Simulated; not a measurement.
Q: Name crystals whose computed values (PBE in a plane-wave PAW code) fall in these windows: electron conductivity mass (mₑ) 0.023 to 0.031; B₀ by P(V) fit (GPa) 43 to 58; gap (eV) 0.19 to 0.23.

A: 

```
crystal                                         electron conductivity mass (mₑ)  B₀ by P(V) fit (GPa)  gap (eV)
----------------------------------------------  -------------------------------  --------------------  --------
CaCd2As2, P-3m1 (As on 2d, Cd on 2d, Ca on 1a)                            0.028                  48.9      0.21
```
Others may fit too.

Standing as an ambient phase not checked: CaCd2As2, P-3m1 (As on 2d, Cd on 2d, Ca on 1a). The cell was relaxed under the symmetry of its start. Spin–orbit coupling is left out wherever it is not named.

Potentials: the later of the program's two PAW sets.
